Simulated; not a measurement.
Problem. A sheet of FSi2 (diamond (111) sheet of 2 silicon bilayers with F on both faces, P-3m1 in the vacuum cell, 6 atoms) is relaxed with the unnamed program at the PBE level (PAW). What in-plane lattice and thickness result?

Solution. a = 3.903 Å; 7.10 Å between the outermost nuclei.

Band gap: 1.13 eV (indirect). Valence-band maximum: at Γ. Conduction-band minimum: practically at M (the band is almost flat there along Γ–M). Ionisation potential (Kohn–Sham): 6.54 eV. Electron affinity (Kohn–Sham): 5.41 eV. Hole effective mass, in the valley at Γ: band 1: 0.91 mₑ; band 2: 0.13 mₑ.

The layer was typed in or built on a layer type; whether it exists free-standing was not checked. Symmetry was held in the PBE relaxation; its stability against distortions is not shown here.

Potentials: the later of the program's two PAW sets.
